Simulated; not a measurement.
A plane-wave DFT run (scalar-relativistic PAW potentials unless the input names others): input and command.

```yaml
crystal:
  lattice:
    - [3.8184202257, 0.0, 0.0]
    - [0.0, 1.819293143, 2.1026088818]
    - [0.0, -1.819293143, 2.1026088818]
  atoms:
    - { symbol: Ti, position: [0.0, 0.05075, 0.05075] }
    - { symbol: Si, position: [0.4214334771, 0.55075, 0.55075] }
basis:
  ecutwfc: 420
kpoints:
  mp_grid: { grid: [16, 22, 22] }
hamiltonian:
  xc: pbe
scf:
  occupations: { method: fermi_dirac, width: 0.3 }
  n_extra_bands: 0
  max_iter: 60
output:
  forces: true
  eigenvalues: true
  stress: true
```

```bash
dft run input.yaml --threads 1 --pin off --max-ram 2560MiB --backend cpu --events-out ev --progress --plain --runs-dir out
```

Task: What is wrong with this input?

Result: The program refuses it, because of too few bands (scf.n_extra_bands: not typed → 0). Also changed, but not at fault: scf.occupations: {"method": "gaussian", "width": 0.15} → {"method": "fermi_dirac", "width": 0.3}. With the sound run's settings it is accepted.

Abridged log:
```
Error: inconsistent input (scf.n_extra_bands, scf.occupations.method): n_bands = 8 leaves no empty band above the 8 bands per channel that the deck's 16 electrons occupy, and the occupations search for the Fermi level (a smearing at a finite width, or tetrahedra): a level found among occupied bands alone can fill a metal as an insulator; raise scf.n_extra_bands until at least 9 bands are solved (omitted, it auto-derives to 13) (see scf.n_extra_bands in the input reference)
```